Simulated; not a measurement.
According to DFT-LDA with PAW potentials, MgSe in the wurtzite structure (P6_3mc) relaxes to a = 4.172 Å, c = 6.715 Å. Mg has 4 nearest neighbours from 2.54 Å (tetrahedral); Se has 4 nearest neighbours from 2.54 Å (tetrahedral). Against the elements it lies at -1.24 eV/atom, with no fitted shifts.

It is gapped at this level: 2.55 eV (direct). The valence maximum lies at Γ and the conduction minimum at Γ. The electron mass is 0.18, 0.19, 0.19 mₑ (principal values). The hole mass is 0.17, 3.1, 3.1 mₑ (principal values).

The bulk modulus is 50.7 GPa.

The first step of the workflow began from a Materials Project structure, measured or hypothetical; the Crystallography Open Database copy checked does not list it. COD files the formula under space group No. 225, so this cell is another polymorph or a model. Whether it is the stable phase at ambient conditions was not checked. Symmetry was held in the LDA relaxation; whether a distortion lowers the energy is not shown. The references are the lowest solids computed at this level, not always the standard phases. Spin–orbit coupling is left out wherever it is not named.

Potentials: the later of the program's two PAW sets.
